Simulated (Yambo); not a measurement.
Yambo run on Li$_{4}$NH (space group I4_1/a, No. 88). The wavefunctions are PBEsol (pw.x of Quantum ESPRESSO, ONCV potentials, without SOC) ones on a 4×4×4 mesh (18 occupied bands); a = b = c = 5.982 Å, α = β = 132.57°, γ = 69.34°.

Yambo input:

```
rim_cut
gw0
dyson
el_el_corr
HF_and_locXC
cohsex
em1s
RandQpts= 1000000
RandGvec= 1 Ry
EXXRLvcs= 84 Ry
VXCRLvcs= 336 Ry
Chimod= "HARTREE"
% BndsRnXs
 9 | 120 |
%
NGsBlkXs= 6 Ry
% LongDrXs
 1.0 | 1.0 | 1.0 |
%
ExtendOut
% QPkrange
 1 | 1 | 18 | 19 |
 14 | 14 | 18 | 18 |
%
```

k points by index: 1 = Γ, 14 = (0, -0.25, 0.5).

Table of the .qp output:

```
#    K-point    Band    Eo [eV]    E [eV]    E-Eo [eV]    Vxc [eV]    Vnlxc [eV]    Sc|Eo [eV]    Re(Z)    Im(Z)
#
    1    18    -0.331742    -2.702702    -2.370960    -14.41739    -18.18920    1.400850    1.000000    0.000000
    1    19    1.954253    1.295001    -0.659252    -7.233660    -3.451504    -4.441409    1.000000    0.000000
    14    18    0.000000    -2.306315    -2.306315    -14.91855    -18.66704    1.442178    1.000000    0.000000
```
(The two width columns are left out.) Convergence of these settings isn't established.

Geometry of the Materials Project entry, not relaxed at this level.
